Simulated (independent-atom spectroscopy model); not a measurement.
## Angle-resolved photoemission from 1.9 nm PbS on Al₂O₃

Model calculation of the angle-resolved photoelectron peak ratio of a uniform film on a substrate, with effective attenuation lengths from TPP-2M inelastic mean free paths (nominal band gaps) corrected for elastic scattering by the single-scattering albedo, Dirac-Hartree-Slater cross sections, magic-angle geometry in the dipole approximation. Angles are from the surface normal. Film PbS (6.98 g/cm³) on Al₂O₃ (3.95 g/cm³), photon energy 9251.7 eV, peaks Pb 3p3/2 (film) and Al 1s (substrate).

Attenuation lengths: 8.43 nm for the film peak in the film, 10.2 nm for the substrate peak in the film and 12.7 nm in the substrate.

The ratio is R = R∞·[1 − exp(−d/(L_f cos θ))]/exp(−d/(L_s cos θ)), with L_f and L_s the first two lengths and R∞ = 2.261 the ratio of the bulk signals, which holds the third.

```
emission angle (°)  film/substrate ratio
                 0                 0.549
                10                 0.558
                20                 0.587
                30                 0.642
                40                 0.734
                45                 0.802
                50                 0.892
                55                  1.01
```
